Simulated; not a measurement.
Pa₂O (antiCdI2 structure)

Level of theory: DFT, PBEsol, scalar-relativistic, collinear spin; plane waves to 420 eV with PAW datasets, 12×12×6 k-mesh, Gaussian smearing of 0.05 eV; PAW files: the program's generated set soft_2.

```yaml
crystal:
  lattice:
    - [3.33044, 0.00000, 0.00000]
    - [-1.66522, 2.88424, 0.00000]
    - [0.00000, 0.00000, 5.92287]
  atoms:
    - { symbol: Pa, position: [0.33333, 0.66667, 0.24935] }
    - { symbol: Pa, position: [0.66667, 0.33333, 0.75065] }
    - { symbol: O, position: [0.00000, 0.00000, 0.00000] }
```

The start was a prototype's sites filled with these elements, not a measured cell.

Magnetic state: non-magnetic, site spin moments none.

The cell is relaxed to zero pressure at this level.

Path: Γ–M–K–Γ–A–L–H–A | L–M | H–K, with Γ = (0.000, 0.000, 0.000), M = (0.500, 0.000, 0.000), K = (0.333, 0.333, 0.000), A = (0.000, 0.000, 0.500), L = (0.500, 0.000, 0.500), H = (0.333, 0.333, 0.500) in reciprocal vectors of the calculation's cell.

Q: Is it a metal or an insulator, and if it has a gap, where are the band edges on this path?

A: A metal: bands cross the Fermi level.

Bands as a text map, energy in eV from the Fermi level (dashes), each leg drawn with the same width, + spin up, o spin down, # both:
```
  2.86 | ##       #        ##                  #       #                   
  2.57 | # #######         ##        ##########    #    # #########        
  2.29 |######  # ##      ############ ###############  #######    ###     
  2.00 |########### ###############  ###      ###  ######    ######   #####
  1.71 |######################## ##########################################
  1.43 |  #  ###############    #################  ################      ##
  1.14 |###################################################################
  0.86 |############################ #### # ### #########    ##############
  0.57 |########################################## #  #############  ######
  0.29 |#####     ####   #####        ###      ####### #           ####### 
  0.00 |-------------####-----------------####--####--#---###------########
 -0.29 |##  ##############  ####   ###  ##    ###   ##  ##   ######      ##
 -0.57 |  ##########   #####    ###   ##      #  #######       ##########  
 -0.86 |###                 ##### #### #### ##   #    #  #  ####     ###   
 -1.14 |    #        #### ##           ##  #    #  #    # ##  #         ###
 -1.43 |   #        #   ###        ####  #    ##       ###   #             
 -1.71 |  #                #    ###   #   ####      # #   ###              
 -2.00 |## #       #       #####     # #      #      #  #                  
 -2.29 |  # #                      ##   ######           ###               
 -2.57 |          #              ##                         ##             
 -2.86 | #   #   #          #  ##                             ##           
 -3.14 |#     ###            ##                                 ###        
 -3.43 |                                                                   
 -3.71 |                                                                   
 -4.00 |                                                                   
 -4.29 |                                                                   
 -4.57 |                                                                   
 -4.86 |                                                                   
        Γ      M      K      Γ      A      L      H      AL       MH      K
```

These numbers lack spin–orbit coupling. The run wasn't fully tested for a lower electronic state. The starting moments died out; a magnetic state reached from other starts isn't excluded.

Run time: the run behind this (3 atoms in its input, 2 SCF iterations) took 18 s (wall time) on 4 threads (processor not recorded). The program was a development build.
